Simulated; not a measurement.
# Reading a calculation: CsCl-type AcBi

The computed numbers are results of r²SCAN, scalar-relativistic (no spin polarisation) in a plane-wave PAW code at 600 eV, Γ-centred 8×8×8 mesh, 0.05 eV Gaussian smearing; PAW files: the program's generated set soft_2.

This is a trial structure made by placing the elements on a prototype's sites, so it needn't be the stable form.

The relaxed structure (symmetry read at 0.01 Å). It takes space group Pm-3m (No. 221, cubic). Conventional cell: a = 4.181 Å, b = 4.181 Å, c = 4.181 Å, α = 90.00°, β = 90.00°, γ = 90.00°. Ac (site symmetry m-3m) is surrounded by 8 Bi at 3.62 Å. Around Bi (site symmetry m-3m) lie 8 Ac at 3.62 Å. (Neighbours are counted to 15 % beyond the shortest distance.)

Results at this level of theory:

- Volume: 36.55 Å³/atom
- Band gap: zero (metallic)
- Density of states at the Fermi level: 0.24 states/(eV·atom)
- Bader charges: Ac 1.60; Bi -1.60 e
- f electrons (orthogonalised atomic orbitals): Ac 0.43
- Formation energy from the elements (0 K, uncorrected): -0.99 eV/atom
- Bulk modulus (Birch–Murnaghan): 49 GPa
- Pressure derivative B0′: 4.0

Task: Should it be a metal or an insulator?

Result: Formal charges Ac³⁺, Bi³⁻ balance and leave closed shells on every ion, yet the run finds no gap: the anions' valence bands overlap the cations' empty bands by 0.3 eV on the mesh. Semilocal functionals make gaps too small, by up to about 1 eV in such compounds, so the real crystal may have a narrow gap or be a semimetal.

Bader charges against formal ones: Ac +1.60 (+3), Bi −1.60 (−3). The cations give up 53 % of the formal charge; Bader charges stay under formal ones because the anions' density reaches into the cations' basins, the more so the higher the formal charge and the softer the anion.

Task: How stiff is it, in energy terms?

Result: B0·V0 = 48.6 GPa × 36.55 Å³ = 11.09 eV/atom sets the scale: near the minimum ΔE ≈ ½ B0 V0 x², with x = V/V0 − 1, and a pressure of 0.5 GPa squeezes the volume by about 1 %. At the ends of the curve: x = −4.0 % predicts 8.9 meV/atom and the run gives 9.6; x = +7.0 % predicts 27.0 meV/atom and the run gives 24.2. The curve is steeper than the parabola on the compressed side and flatter on the expanded side: the bulk modulus rises with pressure.

These numbers lack spin–orbit coupling.

Run times: 6 of the runs behind this (r2SCAN single point; inputs of 2 atoms) took 8.5 to 31 s of wall time each (median 9.2 s), on 2 threads (processor not recorded). The program was a development build.
